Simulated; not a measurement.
## ZnCd2S3 and its competing phases

Computed with an electronic-structure code, DFT PBE, scalar-relativistic, plane waves, PAW. Settings: cutoff 420 eV, Γ-centred meshes spaced at most about 0.3 Å⁻¹, and about 0.25 Å⁻¹ or finer for metals (2π included), Gaussian smearing. No spin polarisation.

Energies over the elements count from the elements' standard structures at the same level, with no fitted energy shifts.

Temperature and zero-point effects are left out. The reference form of S is held partly by dispersion forces, which this level lacks.

The competitors are the elements and 10 reference phases of this chemical system (from databases or known types, among them Cd2S, CdS, CdS2, Zn3Cd, Zn3CdS4, ZnCd3S4, ZnCdS2, ZnS), relaxed at the same level; other known phases may be missing.

The candidate was reached from: CeGa2Ni3 type (Cmmm).

```
Zn Cd S
1.0
     3.27727   -5.86567    0.00000
     3.27727    5.86567    0.00000
     0.00000    0.00000    3.71057
Zn Cd S
1 2 3
Direct
  0.50000 0.50000 0.00000
  0.00000 0.50000 0.50000
  0.50000 0.00000 0.50000
  0.15338 0.84662 0.00000
  0.84662 0.15338 0.00000
  0.00000 0.00000 0.50000
```

**Question.** Is it stable, and against what?

**Answer.** Not stable. Its formation energy is 0.264 eV/atom. The lowest competing mixture at this composition is this:

```
phase       space group  source  share of atoms  ΔE_f (eV/atom)
  CdS  P6_3mc (No. 186)     COD          0.6667          -0.660
  ZnS   F-43m (No. 216)     COD          0.3333          -0.822
```

The mixture lies at -0.714 eV/atom, and the candidate lies 0.98 eV/atom above it. The candidate matches no cell in the subsets of the Crystallography Open Database and the Materials Project at hand. The margin is far too high for a likely synthesis.
